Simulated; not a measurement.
Molecular dynamics on a 2×2×1 supercell (16 atoms) of MgSiSb2 (ordering on zincblende), relaxed with r2SCAN. Forces come from PBEsol in a PAW code: constant energy and volume (NVE), velocities drawn at 1000 K, steps of 1 fs. Computed, non-magnetic; the trajectory is short and the cell small, so nothing here is a converged average. The structure comes from a prototype and may be hypothetical.

```yaml
crystal:
  lattice:
    - [8.6066270267, 0.0, 0.0]
    - [0.0, 8.6066270267, 0.0]
    - [0.0, 0.0, 6.5261739276]
  atoms:
    - { symbol: Mg, position: [0.0, 0.0, 0.0] }
    - { symbol: Sb, position: [0.0, 0.25, 0.2684030413] }
    - { symbol: Si, position: [0.25, 0.25, 0.5] }
    - { symbol: Sb, position: [0.25, 0.0, 0.7315969587] }
    - { symbol: Mg, position: [0.0, 0.5, 0.0] }
    - { symbol: Sb, position: [0.0, 0.75, 0.2684030413] }
    - { symbol: Si, position: [0.25, 0.75, 0.5] }
    - { symbol: Sb, position: [0.25, 0.5, 0.7315969587] }
    - { symbol: Mg, position: [0.5, 0.0, 0.0] }
    - { symbol: Sb, position: [0.5, 0.25, 0.2684030413] }
    - { symbol: Si, position: [0.75, 0.25, 0.5] }
    - { symbol: Sb, position: [0.75, 0.0, 0.7315969587] }
    - { symbol: Mg, position: [0.5, 0.5, 0.0] }
    - { symbol: Sb, position: [0.5, 0.75, 0.2684030413] }
    - { symbol: Si, position: [0.75, 0.75, 0.5] }
    - { symbol: Sb, position: [0.75, 0.5, 0.7315969587] }
kpoints:
  mp_grid: { grid: [2, 2, 2] }
hamiltonian:
  xc: pbesol
scf:
  occupations: { method: fermi_dirac, width: 0.086 }
md:
  ensemble: nve
  temperature: 1000
  timestep: 1.0
  n_steps: 20
  initial_velocities: maxwell_boltzmann
  seed: 3990
```

Command: `dft run input.yaml --threads 4 --pin off --max-ram 3686MiB --backend cpu --events-out ev --progress --plain --runs-dir out`. Wall time 110 s on 4 threads of Arm Neoverse V1 (shared host), load about 1.0 per core; peak host memory 1.7 GiB.

| step | t (fs) | T (K) | free energy F from step 0 (meV/atom) | kinetic energy (meV/atom) | largest force (eV/Å) |
| --- | --- | --- | --- | --- | --- |
| 0 | 0 | 1000 | 0.0 | 121.2 | 0.09 |
| 1 | 1 | 998 | 0.2 | 121.0 | 0.16 |
| 2 | 2 | 994 | 0.7 | 120.4 | 0.25 |
| 3 | 3 | 986 | 1.7 | 119.5 | 0.38 |
| 4 | 4 | 975 | 3.0 | 118.2 | 0.50 |
| 5 | 5 | 962 | 4.6 | 116.5 | 0.63 |
| 6 | 6 | 945 | 6.6 | 114.6 | 0.75 |
| 7 | 7 | 926 | 8.9 | 112.3 | 0.87 |
| 8 | 8 | 905 | 11.5 | 109.7 | 0.98 |
| 9 | 9 | 882 | 14.4 | 106.8 | 1.10 |
| 10 | 10 | 856 | 17.4 | 103.8 | 1.21 |
| 11 | 11 | 829 | 20.7 | 100.5 | 1.31 |
| 12 | 12 | 801 | 24.1 | 97.1 | 1.41 |
| 13 | 13 | 772 | 27.6 | 93.6 | 1.51 |
| 14 | 14 | 742 | 31.3 | 89.9 | 1.60 |
| 15 | 15 | 712 | 34.9 | 86.3 | 1.68 |
| 16 | 16 | 682 | 38.6 | 82.6 | 1.76 |
| 17 | 17 | 652 | 42.2 | 79.0 | 1.83 |
| 18 | 18 | 623 | 45.7 | 75.5 | 1.90 |
| 19 | 19 | 595 | 49.1 | 72.1 | 1.96 |
| 20 | 20 | 568 | 52.4 | 68.9 | 2.01 |

The temperature goes from 1000 K to 568 K in 20 fs. The atoms start on their lattice sites with kinetic energy alone, so much of it first passes into potential energy. The conserved energy stays within 0.04 meV an atom. By the last step the atoms have moved 0.14 Å in the root mean square, the drift of the whole cell taken out, 0.27 Å at most.

Positions (Å) and forces (eV/Å) at step 20:
```
Mg  -0.108   0.001  -0.030     0.638  -0.201   0.095
Sb   0.007   2.149   1.745     0.931  -0.582   0.008
Si   2.078   2.132   3.382     0.399   0.168  -0.756
Sb   2.259   0.006   4.786    -0.698   0.007   0.625
Mg  -0.002   4.101  -0.013     0.056   1.029  -0.264
Sb   0.049   6.448   1.814     0.264  -0.284  -0.354
Si   2.080   6.404   3.517     0.310   0.839  -1.803
Sb   2.183   4.320   4.789    -0.589  -0.941   0.411
Mg   4.394   0.162  -0.072    -0.089  -0.317   0.483
Sb   4.248   2.202   1.765     0.064  -0.032   0.429
Si   6.571   2.219   3.101    -1.460  -0.356   1.176
Sb   6.460   0.005   4.728     0.134  -0.011  -1.034
Mg   4.178   4.304  -0.012     0.651  -0.008   0.157
Sb   4.206   6.465   1.696     0.086   0.300   0.644
Si   6.494   6.354   3.176    -0.667   0.395   0.369
Sb   6.433   4.256   4.779    -0.029  -0.004  -0.185
```
